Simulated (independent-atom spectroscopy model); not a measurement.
**X-ray reflectivity of GaP / MgO**

Simulated: specular X-ray reflectivity by Parratt recursion with Névot-Croce roughness and Henke factors; no beam divergence or background; θ is the grazing angle of incidence, not 2θ. Photon energy 10000 eV; layers from the top.

| layer | density (g/cm³) | thickness (nm) | roughness of its top (nm) |
| --- | --- | --- | --- |
| GaP | 3.87 | 1.7 | 0.57 |
| MgO | 3.58 | substrate | 0.57 |

(θ (°), log₁₀ R): (0.100, -0.01), (0.150, -0.01), (0.200, -0.02), (0.250, -0.91), (0.300, -1.48), (0.350, -1.87), (0.400, -2.19), (0.450, -2.46), (0.500, -2.70), (0.550, -2.91), (0.600, -3.11), (0.650, -3.30), (0.700, -3.48), (0.750, -3.64), (0.800, -3.80), (0.850, -3.95), (0.900, -4.10), (0.950, -4.24), (1.000, -4.38), (1.050, -4.51), (1.100, -4.63), (1.150, -4.76), (1.200, -4.88), (1.250, -5.00), (1.300, -5.11), (1.350, -5.23), (1.400, -5.34), (1.450, -5.46), (1.500, -5.57), (1.550, -5.69), (1.600, -5.80), (1.650, -5.92), (1.700, -6.04), (1.750, -6.15), (1.800, -6.28), (1.850, -6.40), (1.900, -6.52), (1.950, -6.65), (2.000, -6.78), (2.050, -6.91), (2.100, -7.05), (2.150, -7.18), (2.200, -7.32), (2.250, -7.46), (2.300, -7.61), (2.350, -7.76), (2.400, -7.91), (2.450, -8.06), (2.500, -8.21), (2.550, -8.37)

The reflectivity stays below one half from 0.25° on. Away from its ends the grid shows no minima deeper than 0.02 in log₁₀ R, and log₁₀ R is -8.4 at 2.55°.
